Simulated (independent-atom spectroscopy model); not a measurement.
Nd₂As₄O₉: ion backscattering

Material: Nd₂As₄O₉, density 5.167 g/cm³ (from a DFT-relaxed cell). Calculated for a thin film: kinematic factor at the mean atomic weight, Rutherford cross section in the laboratory frame with L'Ecuyer screening, area = atoms × cross section. Energy loss, isotope splitting and nuclear resonances are left out, resolution is ideal, and atoms about as light as the ion give no peak.

Conditions: 2.3 MeV ⁴He ions, scattering angle 120°.

| energy (keV) | assignment | relative intensity | kinematic factor | cross section (b/sr) |
| --- | --- | --- | --- | --- |
| 1066 | O | 7.5 | 0.4635 | 0.104 |
| 1959 | As | 60.7 | 0.8518 | 1.88 |
| 2116 | Nd | 100.0 | 0.9201 | 6.20 |
